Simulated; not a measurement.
HfSi (CsCl type), relaxed with PBEsol (plane waves, PAW): a = 3.2507 Å, b = 3.2507 Å, c = 3.2507 Å, α = 90.00°, β = 90.00°, γ = 90.00°.

ΔH_f (eV/atom): -0.32
B₀ by P(V) fit (GPa): 134

Q: The same phase is relaxed and computed with PBE in the same code. What are the cell and these values now?

A: a = 3.2900 Å, b = 3.2900 Å, c = 3.2900 Å, α = 90.00°, β = 90.00°, γ = 90.00°.

ΔH_f (eV/atom): -0.24
B₀ by P(V) fit (GPa): 124

Constructed cells (a structure type filled with these elements, in neither database checked): HfSi, CsCl type. Unstable at this level: HfSi, CsCl type with PBEsol. All cells were relaxed under the symmetry of their starts (and spin orders); stability against distortions was not tested throughout. Rows with no word on spin ran without spin polarisation. Scalar-relativistic: spin–orbit coupling is off unless named, which matters more the heavier the elements.

Potentials: the earlier of the program's two PAW sets. The files were generated under PBE; for other functionals the program regenerates the frozen cores, and for LDA and PBEsol the local potential too.

The program is a plane-wave DFT code.

Formation energies count from the lowest solids of the elements computed at the same level, not from gases.
